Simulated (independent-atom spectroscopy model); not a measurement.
X-ray reflectivity of In / Si

Simulated: specular X-ray reflectivity by Parratt recursion with Névot-Croce roughness and Henke factors; no beam divergence or background; θ is the grazing angle of incidence, not 2θ. Photon energy 8047.8 eV; layers from the top.

```csv
layer,density (g/cm³),thickness (nm),roughness of its top (nm)
In,6.8,13.6,0.8
Si,2.33,substrate,0.66
```

(θ (°), log₁₀ R): (0.100, -0.03), (0.150, -0.04), (0.200, -0.06), (0.250, -0.10), (0.300, -0.18), (0.350, -0.34), (0.400, -0.73), (0.450, -1.57), (0.500, -2.03), (0.550, -1.70), (0.600, -1.76), (0.650, -2.08), (0.700, -2.74), (0.750, -3.40), (0.800, -2.85), (0.850, -2.68), (0.900, -2.78), (0.950, -3.11), (1.000, -3.81), (1.050, -4.47), (1.100, -3.75), (1.150, -3.54), (1.200, -3.60), (1.250, -3.89), (1.300, -4.52), (1.350, -5.90), (1.400, -4.71), (1.450, -4.39), (1.500, -4.39), (1.550, -4.61), (1.600, -5.12), (1.650, -6.57), (1.700, -5.80), (1.750, -5.28), (1.800, -5.19), (1.850, -5.34), (1.900, -5.73), (1.950, -6.56), (2.000, -7.02), (2.050, -6.24), (2.100, -6.06), (2.150, -6.12), (2.200, -6.40), (2.250, -6.96), (2.300, -7.71), (2.350, -7.25), (2.400, -6.98), (2.450, -6.97), (2.500, -7.17), (2.550, -7.55), (2.600, -8.10), (2.650, -8.19), (2.700, -7.95), (2.750, -7.89), (2.800, -8.01), (2.850, -8.28), (2.900, -8.69), (2.950, -8.97), (3.000, -8.91), (3.050, -8.85)

The reflectivity stays below one half from 0.35° on. Away from its ends the grid shows 9 minima deeper than 0.02 in log₁₀ R, and log₁₀ R is -8.9 at 3.05°.
